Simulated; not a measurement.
Level of theory: DFT PBEsol, scalar-relativistic, plane waves, PAW.

Cutoff 420 eV; k points 12×12×12 on the computed 4-atom cell (Γ-centred); Gaussian smearing, width 0.10 eV; no spin polarisation.

Structure with the computed forces (eV/Å) in the last three columns:

```xyz
4
Lattice="-2.0432 2.0936 3.9044 2.0432 -2.0936 3.9044 2.0755 2.1259 -3.9044" Properties=species:S:1:pos:R:3:forces:R:3 pbc="T T T" pressure_GPa=-4.72
Li    0.0162    2.1044    1.8790   -0.0010   -0.0020    0.1340
Li    2.0593    0.0109    2.0254   -0.0010   -0.0020   -0.1340
Li   -0.0156    0.0513    3.9044    0.0340   -0.0650    0.0000
Pd    0.0157   -0.0406    0.0000   -0.0320    0.0690    0.0000
```

Stress tensor (GPa, compression positive):

```
-4.01 -0.23  0.00
-0.23 -5.16  0.00
 0.00  0.00 -5.00
```

The PBEsol single point behind this (4 atoms in its input) took 28 s of wall time on one thread (processor not recorded). The program was a development build.
